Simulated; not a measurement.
A starting guess for ZnIn₂O₄:

```xyz
7
Lattice="-2.3818 2.3818 4.4202 2.3818 -2.3818 4.4202 2.3818 2.3818 -4.4202" Properties=species:S:1:pos:R:3 pbc="T T T"
In     0.0000     0.0000     4.4202
In     2.3818     0.0000     2.2101
Zn     0.0000     0.0000     0.0000
O      1.1909    -1.1433     5.5695
O      1.1909     3.5250     1.1493
O      1.2385     1.1909    -1.1493
O      1.1433     1.1909     3.2710
```

Q: What pressure and largest force component does plane-wave PAW r²SCAN find here?

A: 6.4 GPa and 1.11 eV/Å.

Q: Cell and atoms are relaxed under the start's symmetry. What changes?

A: The volume grows by 10.7 % and the energy changes by -124 meV/atom; space group I-4. Structure at the end of this first relaxation, on a 7×7×7 k-mesh:
```xyz
7
Lattice="-2.3498 2.3498 5.0254 2.3498 -2.3498 5.0254 2.3498 2.3498 -5.0254" Properties=species:S:1:pos:R:3 pbc="T T T"
In     0.0000     0.0000     5.0254
In     2.3498     0.0000     2.5127
Zn     0.0000     0.0000     0.0000
O      1.1192    -1.3125     6.1558
O      1.2307     3.6623     1.1304
O      1.0373     1.2307    -1.1304
O      1.3125     1.1192     3.8950
```

The cell is a constructed one: a structure type filled with these elements; neither database checked (COD, Materials Project) lists it. Whether it is the stable phase at ambient conditions was not checked. The cell was relaxed with r²SCAN under the symmetry of its start; its stability against distortions is not shown here.

Potentials: the earlier of the program's two PAW sets. The files were generated under PBE; for other functionals the program regenerates the frozen cores, and for LDA and PBEsol the local potential too.
